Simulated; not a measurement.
InS:
```yaml
crystal:
  lattice:
    - [4.37733, 0.00000, 0.00000]
    - [0.00000, 10.68074, 0.00000]
    - [0.00000, 0.00000, 3.95041]
  atoms:
    - { symbol: In, position: [0.37994, 0.62011, 0.50000] }
    - { symbol: In, position: [0.62006, 0.37989, 0.50000] }
    - { symbol: In, position: [0.87994, 0.87989, 0.00000] }
    - { symbol: In, position: [0.12006, 0.12011, 0.00000] }
    - { symbol: S, position: [0.51014, 0.84962, 0.50000] }
    - { symbol: S, position: [0.48986, 0.15038, 0.50000] }
    - { symbol: S, position: [0.01014, 0.65038, 0.00000] }
    - { symbol: S, position: [0.98986, 0.34962, 0.00000] }
```

Cartesian axes are those of the cell as given.

Q: Give the high-frequency dielectric tensor and the Born effective charge tensors of the independent atoms from DFPT, plane-wave PAW PBEsol.

A: 
ε∞:
```
9.26  0.00  0.00
0.00  12.8  0.00
0.00  0.00  9.44
```
Z* of atom 1 (In), rows: field, columns: displacement, in e:
```
 2.57   0.46   0.00
-0.34   2.79   0.00
 0.00   0.00   2.99
```
Z* of atom 5 (S), rows: field, columns: displacement, in e:
```
-2.57  -0.59   0.00
-0.44  -2.79   0.00
 0.00   0.00  -2.99
```

Static charges for comparison (Bader): In1 +0.88, S5 -0.88 e. Born charges measure polarisation by displacement and can exceed these by far.

Space group Pnnm. The first step of the workflow began from a Materials Project structure, measured or hypothetical; the Crystallography Open Database files this formula in space group No. 58, but the cells were not matched. Its standing as an ambient phase is unchecked. The cell was relaxed with PBEsol under the symmetry of its start; whether a distortion lowers the energy is not shown. Spin–orbit coupling is left out wherever it is not named.

Potentials: the later of the program's two PAW sets.
